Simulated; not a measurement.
According to the unnamed program at the r²SCAN level (PAW), ZrO2 in the orthorhombic phase (Pnma; Zr on 4c, O on 4c, O on 4c) relaxes to a = 10.403 Å, b = 3.487 Å, c = 3.772 Å. O on 4c has 3 nearest neighbours from 2.08 Å (trigonal planar). Its formation energy from the elements is -3.69 eV/atom, with no fitted shifts.

It is gapped at this level: 4.02 eV (indirect). HSE06 on the same cell gives 5.12 eV. Gap from r²SCAN with spin–orbit coupling: 4.01 eV. Electrons at the band edge weigh 0.89, 0.89, 4.9 mₑ (principal values).

Bader charges are Zr +2.69, O -1.36 to -1.34 e.

The first step of the workflow began from a Materials Project structure, measured or hypothetical; the Crystallography Open Database copy checked does not list it. It is not the phase usual at ambient conditions (space group No. 14). The r²SCAN relaxation kept the symmetry of its start; whether a distortion lowers the energy is not shown. No spin polarisation was allowed. The references are the lowest solids computed at this level, not always the standard phases (solids in place of the gases). Scalar-relativistic: spin–orbit coupling is off unless named, which matters more the heavier the elements.

Potentials: the later of the program's two PAW sets.
